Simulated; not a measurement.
### Question
Name crystals whose computed values (plane-wave PAW r²SCAN) fall in these windows: electron conductivity mass (mₑ) 1.0 to 1.4; gap (eV) 0.11 to 0.15.

### Answer


```csv
crystal,electron conductivity mass (mₑ),gap (eV)
"Ce2SeO2, P-3m1 (Ce on 2d, Se on 1b, O on 2d)",1.2,0.14
```
Others may fit too.

Caveat: open 4f shells can settle in a state that is not the lowest. Spin orders computed, not proven ground states: Ce2SeO2, P-3m1 (Ce on 2d, Se on 1b, O on 2d) ferromagnetic. Standing as an ambient phase not checked: Ce2SeO2, P-3m1 (Ce on 2d, Se on 1b, O on 2d). The cell was relaxed under the symmetry of its start. No Hubbard U is applied. Scalar-relativistic: spin–orbit coupling is off unless named, which matters more the heavier the elements.

Potentials: the later of the program's two PAW sets.
